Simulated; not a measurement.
CdSe (zinc blende, space group No. 216) at seven volumes, the unnamed program at the r²SCAN level (PAW), scaled uniformly. One row is withheld.

```
V (Å³/atom)  P (GPa)  gap on the k-mesh (eV)
-----------  -------  ----------------------
26.244          6.04                    1.25
27.109             ?                       ?
27.975          1.69                    1.11
28.840          0.01                    1.04
29.705         -1.42                    0.97
30.570         -2.63                    0.91
31.435         -3.65                    0.85
```

Question: Fit the shown pressures and predict the withheld one.

Answer: P = (3/2)B₀(x^(7/2) − x^(5/2))[1 + (3/4)(B′ − 4)(x − 1)] with x = (V₀/V)^(2/3). Least squares on the six rows gives V₀ = 28.844 Å³/atom, B₀ = 51.6 GPa, B′ = 4.54. At V = 27.109, x = 1.0422 and P = 3.69 GPa. The run itself gave 3.68 GPa.

Question: Do the same for the gap.

Answer: A parabola in y = ln(V/V₀) gives E_g = 1.04 + (-2.2)y + (0)y² eV; at y = -0.0620 that is 1.18 eV. The run gave 1.18 eV.

Space group F-43m (zinc blende). The cell was relaxed with r²SCAN under the symmetry of its start. Scalar-relativistic: spin–orbit coupling is off unless named, which matters more the heavier the elements.

Potentials: the later of the program's two PAW sets.
